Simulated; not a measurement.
**Sb: stiffness from a series of strains**

```
CELL_PARAMETERS angstrom
2.15060 1.24165 3.74400
-2.15060 1.24165 3.74400
0.00000 -2.48330 3.74400
ATOMIC_POSITIONS crystal
Sb 0.23364 0.23364 0.23364
Sb 0.76636 0.76636 0.76636
```

Atoms are numbered in the order listed.

The cell is a measured one (Crystallography Open Database entry 9009654); the temperature and pressure of the measurement aren't taken into account, and nothing was relaxed.

Spin–orbit coupling is left out, though it moves levels of the heavy atoms by tenths of an eV or more.

Level of theory: DFT, PBEsol, all-electron LAPW, scalar-relativistic.

Sampling and basis: a Γ-centred 9×9×9 k mesh, Fermi–Dirac smearing of 0.05 eV, basis error target 0.5 meV/atom, no spin polarisation.

The strain is applied along the Cartesian axes of the cell as listed (the other components stay zero). Fractional coordinates are held (clamped ions).

σ is the change of stress from the unstrained cell, whose pressure is 0.43 GPa (positive in compression); in σ tension is positive, so slopes are stress–strain coefficients at that pressure. In a metal the k mesh adds noise.

Only quantities that a quadratic follows smoothly over the whole series are listed; rougher ones are left out.

| εzz | σzz (GPa) | σxx (GPa) |
| --- | --- | --- |
| -0.0300 | -2.29 | -1.38 |
| -0.0100 | -0.74 | -0.43 |
| 0.0000 | 0.00 | 0.00 |
| 0.0100 | 0.71 | 0.41 |
| 0.0200 | 1.38 | 0.81 |
| 0.0300 | 2.00 | 1.19 |

(1) Fit the series and read off the stiffness at zero strain.

(2) One run, at εzz = -0.0200, is withheld. Predict its row.

Results:

(1) Least-squares fits y = p0 + p1 x + p2 x² to the rows give σzz (GPa): p1 = 71.7, p2 = -160; σxx (GPa): p1 = 42.7, p2 = -110. So C33 = 72 GPa and C13 = 43 GPa, for these axes.

(2) The fits give -1.50, -0.90; the run gave -1.50, -0.89.

Cost: 7 timed runs behind this (inputs of 2 atoms) needed 24 to 38 s of wall time each (median 25 s), on one thread of Arm Neoverse V2 or Intel Xeon Platinum 8488C (Sapphire Rapids). Launch command: `dft run input.yaml --threads 1 --pin off --max-ram 3072MiB --backend cpu --events-out ev --progress --plain --runs-dir out`. The hosts were shared, and the program was a development build.
